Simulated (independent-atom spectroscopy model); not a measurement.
## Li₂NbF₆: electron backscattering and penetration

Material: Li₂NbF₆, density 3.722 g/cm³ (from a cell in the Crystallography Open Database). Monte Carlo simulation with 6000 electron tracks, free-atom Dirac elastic cross sections and the Joy-Luo stopping power; no straggling, secondaries or channelling.

Beam tilt 70° from the normal.

```
beam (keV)  backscatter coefficient  mean exit energy / beam energy  depth holding 99 % of tracks (nm)  median deposition depth (nm)  radius holding 90 % of exits (nm)
         2                     0.48                            0.72                                 48                           9.7                                 35
        20                     0.52                            0.78                               2100                           520                               1400
        50                     0.55                            0.80                              10000                          2500                               6800
```

Run: 1.3 s of CPU time on 1 thread of Intel(R) Xeon(R) Processor @ 2.60GHz (shared host), peak memory 0.87 GiB.
